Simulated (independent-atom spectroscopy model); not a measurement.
Electron backscattering and penetration of ErCdGa

Material: ErCdGa, density 9.035 g/cm³ (from a DFT-relaxed cell). Monte Carlo simulation with 6000 electron tracks, free-atom Dirac elastic cross sections and the Joy-Luo stopping power; no straggling, secondaries or channelling.

Beam tilt 45° from the normal.

| beam (keV) | backscatter coefficient | mean exit energy / beam energy | depth holding 99 % of tracks (nm) | median deposition depth (nm) | radius holding 90 % of exits (nm) |
| --- | --- | --- | --- | --- | --- |
| 2 | 0.46 | 0.73 | 34 | 8.3 | 18 |
| 3 | 0.48 | 0.74 | 59 | 15 | 31 |
| 50 | 0.52 | 0.79 | 4400 | 1200 | 2500 |

Run: 1.3 s of CPU time on 1 thread of Intel(R) Xeon(R) Processor @ 2.60GHz (shared host), peak memory 0.87 GiB.
